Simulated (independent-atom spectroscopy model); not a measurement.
Simulated microprobe data: single-scattering Monte Carlo (8000 tracks, Dirac elastic cross sections, Joy-Luo stopping), k-ratios against notional pure-element standards, absorption on the way out, no fluorescence or Coster-Kronig feeding. H to Be give no line.

Question: At 20 keV and take-off angle 40° a compound of density 7.115 g/cm³ gives the k-ratios Ba Lα 0.198, Ni Kα 0.114, Sn Lα 0.622. It holds only these elements. What is its simplest formula?

Answer: The composition follows by iterating the matrix correction: BaNiSn₃, with mass fractions Ba 24.9 %, Ni 10.6 %, Sn 64.5 %. The matrix corrections, mass fraction over k-ratio, are Ba 1.26, Ni 0.93, Sn 1.04; the escaping fractions of the generated X-rays are Ba 0.74, Ni 0.90, Sn 0.83.

Run: 0.83 s of CPU time on 1 thread of Intel(R) Xeon(R) Processor @ 2.60GHz (shared host), peak memory 0.87 GiB. The time includes the standards where they had not yet been cached.
